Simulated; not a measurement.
Computed scan of one atom of the cell: CrCuO2 (delafossite type, space group R-3m)

CrCuO2 (delafossite type, space group R-3m)

```xyz
4
Lattice="1.4821 0.8557 5.6402 -1.4821 0.8557 5.6402 0.0000 -1.7114 5.6402" Properties=species:S:1:pos:R:3 pbc="T T T"
Cu     0.0000     0.0000     0.0000
Cr     0.0000     0.0000     8.4603
O      0.0000     0.0000     1.8295
O      0.0000     0.0000    15.0912
```

In this cell atom 3 (O, nearest neighbour Cu at 1.829 Å; its periodic images, 3.0 Å or more away, move with it) is moved by s along Cartesian [110], unit vector (0.707, 0.707, 0.000); all other atoms and the cell stay fixed.

These are PBEsol (plane waves to 420 eV, PAW, scalar-relativistic) values and carry that method's errors. k mesh 10×10×10 (Γ-centred), Fermi-Dirac smearing 0.05 eV. Energies are smeared free energies. Compression counts positive. As the smearing reaches across the gap at some points, energies and forces of such displacements shift with the k mesh and the smearing. F∥ is the force on the atom along that direction. CrCuO2 is run spin-polarised and with no Hubbard U. CrCuO2 was relaxed with its symmetry unable to fall. Relaxed CrCuO2 ends ferromagnetic. The PAW data are the program's earlier set. Other magnetic orders were not checked, so this need not be the ground state. ΔE is measured from the undisplaced structure.

```
s (Å)   ΔE (meV/cell)  P (GPa)  F∥ (eV/Å)  moment (μB/cell)
------  -------------  -------  ---------  ----------------
-0.550           2275     20.5      9.428              2.98
-0.440           1368     12.5      7.043              3.00
-0.330            719      6.6      4.800              3.00
-0.220            299      2.7      2.897              3.00
-0.110             70      0.6      1.317              3.00
0.000               0      0.0      0.000              3.00
0.110              63      0.5     -1.114              3.00
0.220             239      2.0     -2.059              3.00
0.330             509      4.2     -2.822              3.00
0.440             851      6.9     -3.346              3.00
0.550            1235      9.8     -3.594              3.00
```

What the scan shows:

Energy at s = 0.550 Å: 1235 meV/cell
Force along the line at s = -0.550 Å: 9.43 eV/Å
Symmetry of the curve: not even: the negative side lies higher at ±0.550 Å
Shape of the curve: a single well with its minimum at or next to zero displacement
Force constant k = d²E/ds² at s = 0 (finite differences): 11.0 eV/Å²
Harmonic estimate at the end of the scan: ½ks² = 1661 meV/cell against the computed 1235 meV/cell, so the well is softer than harmonic there

The 11 points together took roughly 40 core-minutes.

(For displaced atoms, the force is minus the slope of the energy, and its curvature is a force constant, which sets phonon frequencies.)
